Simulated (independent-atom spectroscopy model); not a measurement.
X-ray reflectivity of HfO₂ / BN / Rh / Cr / Si

Calculated: specular X-ray reflectivity by Parratt recursion with Névot-Croce roughness and Henke factors; no beam divergence or background; θ is the grazing angle of incidence, not 2θ. Photon energy 8047.8 eV; layers from the top.

```
layer  density (g/cm³)  thickness (nm)  roughness of its top (nm)
 HfO₂             9.38            14.4                       0.54
   BN             1.87            4.83                       0.73
   Rh            11.91            2.27                       0.76
   Cr             6.83            4.83                       0.76
   Si             2.33       substrate                       0.58
```

```
θ (°)  log₁₀ R
 0.09    -0.01
 0.13    -0.02
 0.17    -0.03
 0.21    -0.04
 0.25    -0.05
 0.29    -0.07
 0.33    -0.11
 0.37    -0.32
 0.41    -0.28
 0.45    -0.45
 0.49    -1.25
 0.53    -1.20
 0.57    -0.90
 0.61    -1.07
 0.65    -1.57
 0.69    -2.73
 0.73    -2.39
 0.77    -1.84
 0.81    -1.77
 0.85    -2.07
 0.89    -3.15
 0.93    -2.81
 0.97    -2.29
 1.01    -2.38
 1.05    -3.02
 1.09    -3.42
 1.13    -2.68
 1.17    -2.55
 1.21    -2.78
 1.25    -3.39
 1.29    -5.29
 1.33    -3.85
 1.37    -3.45
 1.41    -3.30
 1.45    -3.33
 1.49    -3.66
 1.53    -4.70
 1.57    -4.43
 1.61    -3.86
 1.65    -3.88
 1.69    -4.35
 1.73    -4.95
 1.77    -4.40
 1.81    -4.32
 1.85    -4.71
 1.89    -5.49
 1.93    -4.89
 1.97    -4.73
 2.01    -5.00
 2.05    -5.25
 2.09    -4.96
 2.13    -4.92
 2.17    -5.32
 2.21    -6.71
 2.25    -5.48
 2.29    -5.17
 2.33    -5.29
 2.37    -5.72
 2.41    -6.02
 2.45    -5.90
```

The reflectivity stays below one half from 0.45° on. Away from its ends the grid shows 12 minima deeper than 0.02 in log₁₀ R, and log₁₀ R is -5.9 at 2.45°.
